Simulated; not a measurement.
A starting guess for ZnS:

```
CELL_PARAMETERS angstrom
      3.81200     0.00000     0.00000
     -1.90600     3.30129     0.00000
      0.00000     0.00000    18.68999
ATOMIC_POSITIONS crystal
  Zn 0.00000 0.00000 0.00000
  Zn 0.00000 0.00000 0.50000
  Zn 0.33333 0.66667 0.16667
  Zn 0.66667 0.33333 0.66667
  Zn 0.66667 0.33333 0.33333
  Zn 0.33333 0.66667 0.83333
  S  0.00000 0.00000 0.12500
  S  0.00000 0.00000 0.62500
  S  0.33333 0.66667 0.29167
  S  0.66667 0.33333 0.79167
  S  0.66667 0.33333 0.45833
  S  0.33333 0.66667 0.95833
```

### Question
What pressure and largest force component does the unnamed program at the PBE level (PAW) find here?

### Answer
2.1 GPa and 0.03 eV/Å.

### Question
Cell and atoms are relaxed under the start's symmetry. What changes?

### Answer
The volume grows by 2.8 % and the energy changes by -4 meV/atom; space group P6_3mc. Structure at the end of this first relaxation, on a coarse k-mesh:
```
CELL_PARAMETERS angstrom
      3.84718     0.00000     0.00000
     -1.92359     3.33176     0.00000
      0.00000     0.00000    18.87220
ATOMIC_POSITIONS crystal
  Zn 0.00000 0.00000 0.00003
  Zn 0.00000 0.00000 0.50003
  Zn 0.33333 0.66667 0.16679
  Zn 0.66667 0.33333 0.66679
  Zn 0.66667 0.33333 0.33327
  Zn 0.33333 0.66667 0.83327
  S  0.00000 0.00000 0.12512
  S  0.00000 0.00000 0.62512
  S  0.33333 0.66667 0.29164
  S  0.66667 0.33333 0.79164
  S  0.66667 0.33333 0.45816
  S  0.33333 0.66667 0.95816
```

The workflow started from an entry of the Crystallography Open Database (COD). Its sites differ from those of the usual phase in this space group: another stacking or structure type. Symmetry was held in the PBE relaxation; its stability against distortions is not shown here.

Potentials: the later of the program's two PAW sets.
